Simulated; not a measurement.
### Question
F in space group C2/c (No. 15; F on 8f) is relaxed with plane-wave PAW PBE. What lattice parameters of the conventional cell result?

### Answer
a = 6.100 Å, b = 3.752 Å, c = 6.883 Å, β = 93.0°.

### Question
Give the free coordinates with the occupied sites.

### Answer
In one choice of origin and axes:

| atom | site | symmetry | x | y | z |
|---|---|---|---|---|---|
| F | 8f | 1 | 0.2517 | 0.3334 | 0.0924 |

### Question
Is it a metal or does it have a gap at this level?

### Answer
A gap of 3.13 eV, direct.

The cell was relaxed with PBE under the symmetry of its start. The substance is a gas or liquid at ambient conditions; this is its low-temperature solid. A crystal of weakly bound molecules computed without a dispersion correction: the cell and the soft elastic constants depend strongly on that.

Potentials: the later of the program's two PAW sets.
